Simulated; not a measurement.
Phonons of TiC (rock salt) at Γ, L = (0.5, 0.0, 0.0), X = (0.5, 0.5, 0.0).

TiC (rock salt)

```yaml
crystal:
  lattice:
    - [0.00000, 2.16647, 2.16647]
    - [2.16647, 0.00000, 2.16647]
    - [2.16647, 2.16647, 0.00000]
  atoms:
    - { symbol: Ti, position: [0.00000, 0.00000, 0.00000] }
    - { symbol: C, position: [0.50000, 0.50000, 0.50000] }
```

Method: PBE (plane waves to 420 eV, PAW, scalar-relativistic). DFPT wavenumbers on a 18×18×18 k mesh, in cm⁻¹ and rounded to 5; i marks imaginary ones, q is in fractions of the reciprocal vectors of the cell shown, and the three acoustic modes at Γ are left out. The relaxation of TiC began in Pnma and ended in this group. TiC is run without spin polarisation. TiC was relaxed with its symmetry unable to fall.

```csv
q,wavenumbers (cm⁻¹)
Γ,510 (×3)
"L = (0.5, 0.0, 0.0)","255 (×2), 450, 565 (×2), 715"
"X = (0.5, 0.5, 0.0)","285 (×2), 355, 515 (×2), 585"
```

The structure shows no imaginary mode at these points (lowest 255 cm⁻¹ at L = (0.5, 0.0, 0.0)); other wave vectors were not tested.

Highest mode: 715 cm⁻¹ at L = (0.5, 0.0, 0.0).
